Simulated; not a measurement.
Energy against volume for HfO2 (space group Pnma)

HfO₂ (space group Pnma)

```
HfO2
1.0
    5.52679     0.00000     0.00000
    0.00000     3.29382     0.00000
    0.00000     0.00000     6.45308
Hf O
4 8
Direct
  0.75318   0.25000   0.11130
  0.24682   0.75000   0.88870
  0.74682   0.75000   0.61130
  0.25318   0.25000   0.38870
  0.97640   0.75000   0.33944
  0.02360   0.25000   0.66056
  0.52360   0.25000   0.83944
  0.47640   0.75000   0.16056
  0.85965   0.75000   0.92544
  0.14035   0.25000   0.07456
  0.64035   0.25000   0.42544
  0.35965   0.75000   0.57456
```

The volume is varied about the relaxed value V₀ at fixed cell shape. The atoms relax within the cell's symmetry.

Computed with PBEsol (plane waves to 420 eV, PAW, scalar-relativistic). k mesh 5×8×4 (Γ-centred), Fermi-Dirac smearing 0.05 eV. E stands for the smeared free energy. Stress and pressure are positive under compression. With the shape held, the modulus is that of even scaling; a crystal free to change shape is softer. HfO2 is run without spin polarisation. HfO2 was relaxed with its symmetry unable to fall. Spin-orbit coupling is left out, though Hf is heavy. This structure, from the Materials Project, is the cotunnite-type high-pressure phase of HfO2; at ambient conditions HfO2 is monoclinic (space group No. 14). The zero of ΔE is the relaxed starting cell.

```csv
V (Å³/cell),ΔE (meV/atom),P (GPa)
110.43,32.4,18.8
111.60,22.0,15.2
112.77,13.7,11.8
113.95,7.6,8.5
115.12,3.2,5.5
116.30,0.8,2.7
117.47,0.0,0.0
118.65,0.7,-2.5
119.82,3.0,-4.8
121.00,6.5,-6.9
122.17,11.4,-8.9
123.35,17.4,-10.7
124.52,24.5,-12.3
```

What the scan shows:

| Quantity | Value |
|---|---|
| Pressure at the smallest volume | 18.8 GPa |
| Energy cost of the largest compression | 32.4 meV/atom |
| Energy cost of the largest expansion | 24.5 meV/atom |
| Bulk modulus at fixed cell shape B₀ (third-order Birch-Murnaghan fit) | 255 GPa |
| Pressure derivative B₀′ (fit) | 5.9 |
| Equilibrium volume of the fit | 9.79 Å³/atom |
| Pressure for 5 % compression (fit) | 15.2 GPa |

(A scan under strain: stresses follow from slopes of the energy per volume, elastic moduli from its curvatures.)
